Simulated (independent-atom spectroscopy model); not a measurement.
**X-ray reflectivity of BN / Sn / MgO**

Simulated: specular X-ray reflectivity by Parratt recursion with Névot-Croce roughness and Henke factors; no beam divergence or background; θ is the grazing angle of incidence, not 2θ. Photon energy 8047.8 eV; layers from the top.

| layer | density (g/cm³) | thickness (nm) | roughness of its top (nm) |
| --- | --- | --- | --- |
| BN | 1.93 | 1.7 | 0.57 |
| Sn | 6.49 | 3.94 | 0.57 |
| MgO | 3.58 | substrate | 0.23 |

```tsv
θ (°)	log₁₀ R
0.1	-0.02
0.15	-0.04
0.2	-0.05
0.25	-0.09
0.3	-0.57
0.35	-0.88
0.4	-1.11
0.45	-1.32
0.5	-1.51
0.55	-1.71
0.6	-1.91
0.65	-2.11
0.7	-2.33
0.75	-2.56
0.8	-2.82
0.85	-3.10
0.9	-3.41
0.95	-3.78
1	-4.24
1.05	-4.89
1.1	-6.22
1.15	-5.63
1.2	-5.08
1.25	-4.86
1.3	-4.75
1.35	-4.70
1.4	-4.68
1.45	-4.66
1.5	-4.65
1.55	-4.64
1.6	-4.63
1.65	-4.63
1.7	-4.63
1.75	-4.65
1.8	-4.68
1.85	-4.74
1.9	-4.80
1.95	-4.89
2	-5.01
2.05	-5.15
```

The reflectivity stays below one half from 0.3° on. Away from its ends the grid shows 1 minimum deeper than 0.02 in log₁₀ R, and log₁₀ R is -5.2 at 2.05°.
